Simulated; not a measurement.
ZrSi$_{2}$ (C49 type, space group Cmcm)

```xyz
6
Lattice="1.8523 -7.3976 0.0000 1.8523 7.3976 0.0000 0.0000 0.0000 3.6790" Properties=species:S:1:pos:R:3 pbc="T T T"
Si     1.8523    -6.6114     2.7593
Si     1.8523     6.6114     0.9198
Si     1.8523     3.7020     2.7593
Si     1.8523    -3.7020     0.9198
Zr     1.8523    -1.5592     2.7593
Zr     1.8523     1.5592     0.9198
```

In this cell atom 2 (Si, nearest neighbour Si at 2.420 Å; its periodic images, 3.7 Å or more away, move with it) is moved by s towards the nearest neighbour, unit vector (0.000, 0.650, 0.760); all other atoms and the cell stay fixed.

Method: PBE (plane waves to 420 eV, PAW, scalar-relativistic). k mesh 10×10×10 (Γ-centred), Fermi-Dirac smearing 0.05 eV. Energies are smeared free energies. With partly filled bands, energies and forces of such displacements shift with the k mesh and the smearing. Relaxed ZrSi2 has the space group of a phase filed in the COD or a table of measured cells, and wasn't matched to it further. The PAW data are the program's earlier set. ZrSi2 is run without spin polarisation. ZrSi2 was relaxed with its symmetry unable to fall. ΔE is measured from the undisplaced structure. The last digit holds for this mesh only.

```json
[
 {"s (Å)": "-0.480", "ΔE (meV/cell)": "1076.1"},
 {"s (Å)": "-0.384", "ΔE (meV/cell)": "701.6"},
 {"s (Å)": "-0.288", "ΔE (meV/cell)": "403.5"},
 {"s (Å)": "-0.192", "ΔE (meV/cell)": "184.5"},
 {"s (Å)": "-0.096", "ΔE (meV/cell)": "48.0"},
 {"s (Å)": "0.000", "ΔE (meV/cell)": "0.0"},
 {"s (Å)": "0.096", "ΔE (meV/cell)": "51.1"},
 {"s (Å)": "0.192", "ΔE (meV/cell)": "218.9"},
 {"s (Å)": "0.288", "ΔE (meV/cell)": "530.6"},
 {"s (Å)": "0.384", "ΔE (meV/cell)": "1027.3"},
 {"s (Å)": "0.480", "ΔE (meV/cell)": "withheld"}
]
```

Problem. Fit a polynomial form (powers 2, 3, 4) to the given rows and predict ΔE at s = 0.480.

Solution. Least squares on the 10 given rows: ΔE = (5435)·s² + (2874)·s³ + (2714)·s⁴, in meV/cell with s in Å; root-mean-square residual 3.68 meV/cell. At 0.480 the fit gives 1714.1 meV/cell; the calculation gives 1769.4 meV/cell, so the extrapolation is off by -55.3 (-3.1 %). The quadratic term alone would give 1252.2 meV/cell.

(For displaced atoms, the force is minus the slope of the energy, and its curvature is a force constant, which sets phonon frequencies.)
